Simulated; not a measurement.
Y2C:
```yaml
crystal:
  lattice:
    - [1.76121, 1.01684, 6.04401]
    - [-1.76121, 1.01684, 6.04401]
    - [0.00000, -2.03367, 6.04401]
  atoms:
    - { symbol: Y, position: [0.73997, 0.73997, 0.73997] }
    - { symbol: Y, position: [0.26003, 0.26003, 0.26003] }
    - { symbol: C, position: [0.00000, 0.00000, 0.00000] }
```

Relaxed with LDA.

Decompose the optical modes at the zone centre into irreducible representations, and say which are infrared and Raman allowed.

Point group -3m: Γ_opt = A1g + A2u + Eg + Eu. Infrared: A2u, Eu. Raman: A1g, Eg.

Assign frequencies (DFPT, LDA (plane waves, PAW)).

Eg 139, A1g 231, Eu 362, A2u 411 cm⁻¹.

Space group R-3m. The workflow started from a Materials Project entry (that database holds measured and hypothetical structures alike); the Crystallography Open Database files this formula in space group No. 166, but the cells were not matched. Its standing as an ambient phase is unchecked. The cell was relaxed with LDA under the symmetry of its start; its stability against distortions is not shown here. The run is not spin-polarised. As this level gives no gap, phonon frequencies hold no LO–TO term and depend on the k-mesh and smearing (Fermi–Dirac, 0.1 eV here).

Potentials: the later of the program's two PAW sets.
